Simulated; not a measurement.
CaF2:
```xyz
12
Lattice="5.9034 0.0000 0.0000 0.0000 3.5642 0.0000 0.0000 0.0000 6.9522" Properties=species:S:1:pos:R:3 pbc="T T T"
Ca     1.4789     0.8911     6.1989
Ca     4.4245     2.6732     0.7533
Ca     1.4728     2.6732     2.7228
Ca     4.4306     0.8911     4.2294
F      2.8437     0.8911     1.1313
F      3.0597     2.6732     5.8209
F      0.1080     2.6732     4.6074
F      5.7954     0.8911     2.3448
F      3.7902     2.6732     2.9498
F      2.1132     0.8911     4.0024
F      5.0649     0.8911     6.4259
F      0.8385     2.6732     0.5263
```

Relaxed with PBEsol.

Give the optical modes at the zone centre with their infrared activity from DFPT, the unnamed program at the PBEsol level (PAW).

Transverse frequencies, without the LO–TO term; a row sums one degenerate level.

| ω (cm⁻¹) | degeneracy | IR ((D/Å)²/amu) | activity | symmetry |
|---|---|---|---|---|
| 85 | 1 | 0.00 | IR-inactive | Au |
| 105 | 1 | 3.38 | IR | B1u |
| 124 | 1 | 5.75 | IR | B3u |
| 130 | 1 | 0.00 | IR-inactive | Ag |
| 130 | 1 | 0.00 | IR-inactive | B3g |
| 151 | 1 | 0.00 | IR-inactive | B1g |
| 196 | 1 | 20.27 | IR | B2u |
| 198 | 1 | 0.00 | IR-inactive | B2g |
| 199 | 1 | 0.00 | IR-inactive | Au |
| 213 | 1 | 0.00 | IR-inactive | Ag |
| 213 | 1 | 0.00 | IR-inactive | B1g |
| 216 | 1 | 0.00 | IR-inactive | Ag |
| 233 | 1 | 0.00 | IR-inactive | B3g |
| 234 | 1 | 2.94 | IR | B1u |
| 240 | 1 | 17.27 | IR | B3u |
| 241 | 1 | 0.00 | IR-inactive | Ag |
| 255 | 1 | 13.47 | IR | B1u |
| 263 | 1 | 0.00 | IR-inactive | B2g |
| 276 | 1 | 4.00 | IR | B3u |
| 285 | 1 | 0.00 | IR-inactive | B2g |
| 293 | 1 | 0.00 | IR-inactive | Au |
| 306 | 1 | 0.01 | IR-inactive | B3u |
| 312 | 1 | 7.03 | IR | B2u |
| 312 | 1 | 0.00 | IR-inactive | B2g |
| 337 | 1 | 0.00 | IR-inactive | Ag |
| 338 | 1 | 0.00 | IR-inactive | B3g |
| 340 | 1 | 0.00 | IR-inactive | Ag |
| 343 | 1 | 4.11 | IR | B1u |
| 345 | 1 | 0.00 | IR-inactive | B1g |
| 347 | 1 | 0.00 | IR-inactive | B2g |
| 362 | 1 | 3.95 | IR | B1u |
| 386 | 1 | 0.00 | IR-inactive | B2g |
| 417 | 1 | 0.14 | IR | B3u |

How high does the top mode go among those that the LO–TO term moves?

465 cm⁻¹ for q along x, 468 cm⁻¹ for q along y, 496 cm⁻¹ for q along z.

Space group Pnma. The first step of the workflow began from a Materials Project structure, measured or hypothetical; the Crystallography Open Database copy checked does not list it. It is not the phase usual at ambient conditions (space group No. 225). The cell was relaxed with PBEsol under the symmetry of its start; of distortions, only those at the zone centre were tested.

Potentials: the earlier of the program's two PAW sets. The files were generated under PBE; for other functionals the program regenerates the frozen cores, and for LDA and PBEsol the local potential too.
